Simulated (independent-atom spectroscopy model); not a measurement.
## X-ray reflectivity of InP / SiC

Simulated: specular X-ray reflectivity by Parratt recursion with Névot-Croce roughness and Henke factors; no beam divergence or background; θ is the grazing angle of incidence, not 2θ. Photon energy 6930.3 eV; layers from the top.

| layer | density (g/cm³) | thickness (nm) | roughness of its top (nm) |
| --- | --- | --- | --- |
| InP | 4.5 | 17.8 | 0.42 |
| SiC | 3.21 | substrate | 0.51 |

| θ (°) | log₁₀ R |
| --- | --- |
| 0.1 | -0.03 |
| 0.15 | -0.05 |
| 0.2 | -0.07 |
| 0.25 | -0.10 |
| 0.3 | -0.20 |
| 0.35 | -0.50 |
| 0.4 | -1.02 |
| 0.45 | -1.58 |
| 0.5 | -1.68 |
| 0.55 | -1.76 |
| 0.6 | -2.01 |
| 0.65 | -2.37 |
| 0.7 | -2.56 |
| 0.75 | -2.53 |
| 0.8 | -2.56 |
| 0.85 | -2.73 |
| 0.9 | -3.01 |
| 0.95 | -3.21 |
| 1 | -3.17 |
| 1.05 | -3.14 |
| 1.1 | -3.23 |
| 1.15 | -3.45 |
| 1.2 | -3.69 |
| 1.25 | -3.73 |
| 1.3 | -3.65 |
| 1.35 | -3.66 |
| 1.4 | -3.79 |
| 1.45 | -4.03 |
| 1.5 | -4.18 |
| 1.55 | -4.14 |
| 1.6 | -4.08 |
| 1.65 | -4.13 |
| 1.7 | -4.30 |
| 1.75 | -4.52 |
| 1.8 | -4.59 |
| 1.85 | -4.52 |
| 1.9 | -4.49 |
| 1.95 | -4.58 |
| 2 | -4.76 |
| 2.05 | -4.94 |
| 2.1 | -4.95 |
| 2.15 | -4.88 |
| 2.2 | -4.89 |
| 2.25 | -5.01 |
| 2.3 | -5.20 |
| 2.35 | -5.33 |
| 2.4 | -5.30 |
| 2.45 | -5.25 |
| 2.5 | -5.29 |
| 2.55 | -5.43 |

The reflectivity stays below one half from 0.35° on. Away from its ends the grid shows 7 minima deeper than 0.02 in log₁₀ R, and log₁₀ R is -5.4 at 2.55°.
